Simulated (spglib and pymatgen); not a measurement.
Space group Fm-3m (No. 225); a = b = c = 5.401 Å, α = β = γ = 90.00°

| atom | site | symmetry | x | y | z |
|---|---|---|---|---|---|
| Cd | 4a | m-3m | 0.0000 | 0.0000 | 0.0000 |
| F | 8c | -43m | 0.2500 | 0.2500 | 0.2500 |

Do the factor-group analysis of the Γ-point phonons.

Point group m-3m, 3 atoms in the primitive cell, 9 modes. Γ = T2g + 2T1u. Acoustic: T1u. IR active: T1u. Raman active: T2g. Silent: none. (Labels as in phonopy's character tables, standard setting.)

Coordinates from mp-241 of the Materials Project (computed, not measured). By spglib and pymatgen, symprec 0.01 Å.
